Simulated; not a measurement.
A short materials screen. A cold calorimeter or bolometer resolves small energies when its absorber holds little heat, and in an insulator that falls as (T/Θ)³.

The reference row is Si. A cube of 5 mm edge at 2 K; all rows have a gap at this level.

Computed with a plane-wave PAW program. Debye temperature: PBE, elastic tensor, Hill average; volume per atom, density: PBE, relaxed cell.

Runs started from generated or typed cells of the structure named: Si; NaCl. Spin–orbit coupling is left out unless named.

```csv
crystal,Debye temperature (K),V (Å³/atom),density (g/cm³)
KF (rock salt),320,19.91,2.42
CaO (rock salt),646,14.09,3.30
RbCl (rock salt),168,37.58,2.67
KI (rock salt),127,46.31,2.98
LiH (rock salt),1170,8.04,0.82
"Si (diamond type), reference",630,20.46,2.28
NaI (rock salt),155,34.77,3.58
KCl (rock salt),228,32.49,1.91
KBr (rock salt),167,37.69,2.62
BaO (rock salt),291,21.64,5.88
NaCl (rock salt),302,23.09,2.10
NaF (rock salt),465,12.99,2.68
```

Model: C per volume = 1944 J/(K·mol)(T/Θ)³/(0.6022 V) = 3228 (T/Θ)³/V; thermodynamic noise = √(k_B T² C_total); relative noise = noise/noise_ref.

**Question.** Work out C, noise and relative noise for RbCl.

**Answer.** 
1. C = 3228 × (2/168)³/37.58 = 1.449e-4 J/K per cm³
2. noise: 2 × √(1.3806×10⁻²³ × 1.449e-4 × 0.125)/1.602×10⁻¹⁹ = 197400 eV
3. relative noise: 197400/36850 = 5.4

**Question.** Put the candidates in order of relative noise, lowest first.

**Answer.** The same steps for every row:

| crystal | C (J/K per cm³) | noise (eV) | noise (relative) |
|---|---|---|---|
| KF (rock salt) | 3.958e-5 | 103200 | 2.8 |
| CaO (rock salt) | 6.799e-6 | 42760 | 1.16 |
| RbCl (rock salt) | 1.449e-4 | 197400 | 5.4 |
| KI (rock salt) | 2.722e-4 | 270600 | 7.3 |
| LiH (rock salt) | 2.005e-6 | 23220 | 0.63 |
| Si (diamond type), reference | 5.048e-6 | 36850 | 1.00 |
| NaI (rock salt) | 1.994e-4 | 231600 | 6.3 |
| KCl (rock salt) | 6.706e-5 | 134300 | 3.6 |
| KBr (rock salt) | 1.471e-4 | 198900 | 5.4 |
| BaO (rock salt) | 4.843e-5 | 114100 | 3.1 |
| NaCl (rock salt) | 4.060e-5 | 104500 | 2.8 |
| NaF (rock salt) | 1.977e-5 | 72920 | 1.98 |

In order of relative noise, lowest first: LiH (0.63 ± 0.058), Si (1.00 ± 0.092), CaO (1.16 ± 0.11), NaF (1.98 ± 0.18), KF (2.8 ± 0.26) ≈ NaCl (2.8 ± 0.26) ≈ BaO (3.1 ± 0.29), KCl (3.6 ± 0.34), RbCl (5.4 ± 0.49) ≈ KBr (5.4 ± 0.50), NaI (6.3 ± 0.58), KI (7.3 ± 0.68). The ± follows from allowances picked for this note (Debye temperature 6 %, volume per atom 4 %), carried to first order and added in quadrature, each row's own inputs moving alone; ≈ joins neighbours closer than their two ± added in quadrature. 1 of the 11 others clearly beat the reference on this figure.

**Question.** How does Debye temperature vary with density across these crystals?

**Answer.** The usual expectation is that Debye temperature falls with density (dense absorbers stop radiation well, but heavy atoms slow sound and lower Θ). These rows show that weakly (rank correlation −0.37 over 12 rows).

Θ comes from averaged elastic constants. Free carriers, two-level defects, nuclear spins and metal films add heat capacity that the Debye law lacks. Where several phases of a formula are at hand, those over 0.1 eV/atom above the lowest were not drawn (by r²SCAN where it compared them, else by the largest value; a layered or molecular lowest phase counts only with a dispersion term); other phases could lie lower still. Rows were sampled with a lean to familiar crystals, related or not, whatever their agreement with measurement; tables with many equal figures were not kept. Limits of the draw: gap over 1 eV but for Si, Ge and GaAs, no magnets; for moduli and speeds, an anisotropy index under 2.5, no layered crystals; no unfamiliar magnets, and cubic perovskites only if shown or known to be stable. As a rule kept out of such tables: 4f compounds, open-shell compounds run without a Hubbard term, cells found unstable in the tests at hand, cells close to a higher symmetry, and runs set to a pressure or over 12 % in volume from the crystal's fullest run.
